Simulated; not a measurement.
A starting guess for Os:

```
CELL_PARAMETERS angstrom
      0.00000     2.81576     2.81576
      2.81576     0.00000     2.81576
      2.81576     2.81576     0.00000
ATOMIC_POSITIONS crystal
  Os 0.00000 0.00000 0.00000
  Os 0.25000 0.25000 0.25000
```

Problem. What pressure does the unnamed program at the r²SCAN level (PAW) find here?

Solution. -11.8 GPa.

Problem. Cell and atoms are relaxed under the start's symmetry. What changes?

Solution. The volume shrinks by 5.9 % and the energy changes by -52 meV/atom; space group Fd-3m. Structure at the end of this first relaxation, on a coarse k-mesh:
```
CELL_PARAMETERS angstrom
      0.00000     2.75902     2.75902
      2.75902     0.00000     2.75902
      2.75902     2.75902     0.00000
ATOMIC_POSITIONS crystal
  Os 0.00000 0.00000 0.00000
  Os 0.25000 0.25000 0.25000
```

The start of the workflow was typed in or built on a structure type; neither database checked (COD, Materials Project) lists it. It is not the phase usual at ambient conditions (space group No. 194). The cell was relaxed with r²SCAN under the symmetry of its start; whether a distortion lowers the energy is not shown. No spin polarisation was allowed. Spin–orbit coupling is left out wherever it is not named.

Potentials: the later of the program's two PAW sets.
